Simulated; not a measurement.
One crystal and one scan (frozen-phonon scan) at two levels, PBEsol (plane waves to 420 eV, PAW, scalar-relativistic) and PBE (plane waves to 420 eV, PAW, scalar-relativistic), each from its own relaxed cell and on its own mesh. The cell shown is that of PBEsol.

Relaxed LaN (rock salt):

```yaml
crystal:
  lattice:
    - [0.00000, 2.62571, 2.62571]
    - [2.62571, 0.00000, 2.62571]
    - [2.62571, 2.62571, 0.00000]
  atoms:
    - { symbol: La, position: [0.50000, 0.50000, 0.50000] }
    - { symbol: N, position: [0.00000, 0.00000, 0.00000] }
```

The atoms are displaced by Q × the pattern below (from a DFPT mode at Γ, largest move 1; Q in Å), at fixed cell. It is one choice among 3 degenerate patterns.

```
atom      x      y       z
----  -----  -----  ------
La1   0.000  0.000  -0.101
N2    0.000  0.000   1.000
```

LaN is run without spin polarisation. LaN was relaxed with its symmetry unable to fall. The relaxation of LaN began in P3_121 and ended in Fm-3m. With partly filled bands, energies and forces of such displacements shift with the k mesh and the smearing. Percentages come from the unrounded values. Both scans cover Q from -0.275 to 0.275 Å.

Results of PBEsol:

```
Item                                                                                                  Result
----------------------------------  ------------------------------------------------------------------------
Lattice constant a (Å)                                                                                 5.251
Energy at Q = 0.275 Å (meV/cell)                                                                        24.7
Depth of the well (fit) (meV/cell)                                                                      10.6
Space group of the distorted cell                                         I4mm (No. 107), lowered from Fm-3m
Symmetry of the curve                                                          even: the same for both signs
Shape of the curve                  a double well: the undisplaced structure is a maximum between two minima
```

What does PBE give for the same quantities?


```tsv
quantity	PBE	PBEsol − PBE
Lattice constant a (Å)	5.310	-0.059 (-1.1 %)
Energy at Q = 0.275 Å (meV/cell)	14.9	+9.8 (+66 %)
Depth of the well (fit) (meV/cell)	11.2	-0.6 (-6 %)
```

PBEsol gives the higher value for: energy at Q = 0.275 Å. PBEsol gives the lower value for: lattice constant a; depth of the well. (PBEsol) At this level the bands of LaN overlap by about 0.2 eV. (PBE) At this level the bands of LaN touch or barely overlap. Both give the same space group of the distorted cell: I4mm (No. 107), lowered from Fm-3m.

(A displaced cell: forces are minus the slopes of the energy, force constants its curvatures, and phonons follow from these.)
